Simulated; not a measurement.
Input:

BaSi₂:
Space group P-3m1 (No. 164); a = b = 4.071 Å, c = 5.337 Å, α = β = 90.00°, γ = 120.00°

| atom | site | symmetry | x | y | z |
|---|---|---|---|---|---|
| Ba | 1a | -3m. | 0.0000 | 0.0000 | 0.0000 |
| Si | 2d | 3m. | 0.3333 | 0.6667 | 0.4361 |

This is the PBE-relaxed structure.

Task: All from PBE (plane waves, PAW), unless another level is named. Give the electronic character.

Result: metallic (no gap).

Task: Give the density of states at the Fermi level.

Result: 0.30 states/eV per atom (mean over ±0.08 eV).

Task: Predict the formation energy from the elements (no fitted shifts).

Result: -0.37 eV/atom.

The first step of the workflow began from a Materials Project structure, measured or hypothetical; the Crystallography Open Database copy checked does not list it. COD files the formula under space group No. 62, 191, so this cell is another polymorph or a model. Whether it is the stable phase at ambient conditions was not checked. Symmetry was held in the PBE relaxation; whether a distortion lowers the energy is not shown. The references are the lowest solids computed at this level, not always the standard phases. Scalar-relativistic: spin–orbit coupling is off unless named, which matters more the heavier the elements.

Potentials: the later of the program's two PAW sets.
